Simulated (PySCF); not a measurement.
**Data sheet of BiF2 (SMILES [F][Bi][F], multiplicity 2)**

| quantity | value | level | conditions |
|---|---|---|---|
| dipole moment | 4.37 D | B3LYP/def2-TZVPD, PySCF | [1] |
| dipole moment | 4.04 D | PBE/def2-TZVPD, PySCF | [1] |
| dipole moment | 4.18 D | r2SCAN/def2-TZVPD, PySCF | [1] |
| mean static polarisability | 43.5 bohr³ | B3LYP/def2-TZVPD, PySCF | [1] |
| mean static polarisability | 45.9 bohr³ | PBE/def2-TZVPD, PySCF | [1] |
| mean static polarisability | 43.8 bohr³ | r2SCAN/def2-TZVPD, PySCF | [1] |

[1] gas phase, geometry B3LYP-D3(BJ)/def2-TZVP.

Read each number with its level of theory.
